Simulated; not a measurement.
BeO:
```
CELL_PARAMETERS angstrom
      2.66480     0.00000     0.00000
     -1.33240     2.30779     0.00000
      0.00000     0.00000     4.32949
ATOMIC_POSITIONS crystal
  Be 0.33333 0.66667 0.99998
  Be 0.66667 0.33333 0.49998
  O  0.33333 0.66667 0.37752
  O  0.66667 0.33333 0.87752
```

x, y and z are the axes in which the lattice vectors are written.

### Question
Give the proper piezoelectric stress tensor with relaxed ions from LDA in a plane-wave PAW code.

### Answer
In C/m², rows x, y, z, Voigt columns; mesh uncertainty up to 0.00.
```
 0.00   0.00   0.00   0.00  -0.11   0.00
 0.00   0.00   0.00  -0.11   0.00   0.00
-0.26  -0.26   0.45   0.00   0.00   0.00
```

The elastic tensor of the same run (GPa):

```
 463   134  95.8   0.0   0.0   0.0
 134   463  95.8   0.0   0.0   0.0
95.8  95.8   506   0.0   0.0   0.0
 0.0   0.0   0.0   145   0.0   0.0
 0.0   0.0   0.0   0.0   145   0.0
 0.0   0.0   0.0   0.0   0.0   164
```

### Question
Convert to strain constants d = e·S.

### Answer
In pC/N:
```
 0.0   0.0   0.0   0.0  -0.8   0.0
 0.0   0.0   0.0  -0.8   0.0   0.0
-0.6  -0.6   1.1   0.0   0.0   0.0
```

Space group P6_3mc (wurtzite). Symmetry was held in the LDA relaxation; phonons on a q-mesh show no instability.

Potentials: the earlier of the program's two PAW sets. The files were generated under PBE; for other functionals the program regenerates the frozen cores, and for LDA and PBEsol the local potential too.
